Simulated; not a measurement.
# Is this AlCu5 stable against decomposition?

Method: DFT PBE, scalar-relativistic, plane waves, PAW. Settings: cutoff 420 eV, Γ-centred meshes spaced at most about 0.3 Å⁻¹, and about 0.25 Å⁻¹ or finer for metals (2π included), Gaussian smearing. No spin polarisation.

Formation energies are uncorrected and refer to the elements' standard structures at the same level.

All energies are static (0 K, no zero-point motion).

The competitors are the elements and 6 reference phases of this chemical system (from databases or known types: Al2Cu, Al3Cu, Al3Cu2, Al4Cu9, AlCu, AlCu3), relaxed at the same level; other known phases may be missing.

The candidate was reached from: random cell.

```
Al Cu
1.0
     7.90999    0.00000    0.00000
    -3.95500    6.85025    0.00000
     0.00000    0.00000    2.40645
Al Cu
1 5
Direct
  0.00000 0.00000 0.00000
  0.50000 0.00000 0.50000
  0.00000 0.50000 0.50000
  0.50000 0.50000 0.50000
  0.33333 0.66667 0.50000
  0.66667 0.33333 0.50000
```

Q: Where does it stand against these competitors?

A: Not stable. Its formation energy is 0.959 eV/atom. The lowest competing mixture at this composition is this:

| phase | space group | source | share of atoms | ΔE_f (eV/atom) |
| --- | --- | --- | --- | --- |
| Cu | - | element | 0.3333 | -0.0001 |
| AlCu3 | Pmmn (No. 59) | Materials Project | 0.6667 | -0.192 |

The lowest database cell of Cu (-0.0001) lies slightly below the reference, hence the non-zero entry.

The mixture lies at -0.128 eV/atom, and the candidate lies 1.09 eV/atom above it. The candidate matches no cell in the subsets of the Crystallography Open Database and the Materials Project at hand. The margin is far too high for a likely synthesis.
